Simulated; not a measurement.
One crystal and one scan (scan of one atom of the cell) at two levels, PBE (plane waves to 420 eV, PAW, scalar-relativistic) and r2SCAN (plane waves to 500 eV, PAW, scalar-relativistic), each from its own relaxed cell and on its own mesh. The cell shown is that of PBE.

ZrN (rock salt)

```
CELL_PARAMETERS angstrom
      0.00000     2.29761     2.29761
      2.29761     0.00000     2.29761
      2.29761     2.29761     0.00000
ATOMIC_POSITIONS crystal
  N  0.00000 0.00000 0.00000
  Zr 0.50000 0.50000 0.50000
```

Scan: atom 1 (N, nearest neighbour Zr at 2.298 Å; its periodic images, 3.2 Å or more away, move with it) is displaced along Cartesian [110], direction (0.707, 0.707, 0.000) in Cartesian axes, by s. The other atoms stay.

The energy includes the smearing's −TS. The PAW data are the program's earlier set. ZrN is run without spin polarisation. ZrN was relaxed with its symmetry unable to fall. With partly filled bands, energies and forces of such displacements shift with the k mesh and the smearing. Both scans cover s from -0.230 to 0.230 Å.

ΔE (meV/cell), each from the undisplaced structure of its own level:

```json
[
 {"s (Å)": "-0.230", "PBE": "261", "r2SCAN": "withheld"},
 {"s (Å)": "-0.184", "PBE": "168", "r2SCAN": "175"},
 {"s (Å)": "-0.138", "PBE": "95", "r2SCAN": "99"},
 {"s (Å)": "-0.092", "PBE": "42", "r2SCAN": "44"},
 {"s (Å)": "-0.046", "PBE": "11", "r2SCAN": "11"},
 {"s (Å)": "0.000", "PBE": "0", "r2SCAN": "0"},
 {"s (Å)": "0.046", "PBE": "11", "r2SCAN": "11"},
 {"s (Å)": "0.092", "PBE": "42", "r2SCAN": "44"},
 {"s (Å)": "0.138", "PBE": "95", "r2SCAN": "99"},
 {"s (Å)": "0.184", "PBE": "168", "r2SCAN": "175"},
 {"s (Å)": "0.230", "PBE": "261", "r2SCAN": "withheld"}
]
```

**Question.** Estimate the r2SCAN value at -0.230 from the PBE value there and the ratio of the two levels in the two nearest given rows on that side of the minimum.

**Answer.** At -0.184 and -0.138 the ratio r2SCAN/PBE averages 1.042, which gives 1.042 × 261 = 272 meV/cell. The calculation gives 273 meV/cell, +4.6 % against PBE.

(A displaced cell: forces are minus the slopes of the energy, force constants its curvatures, and phonons follow from these.)
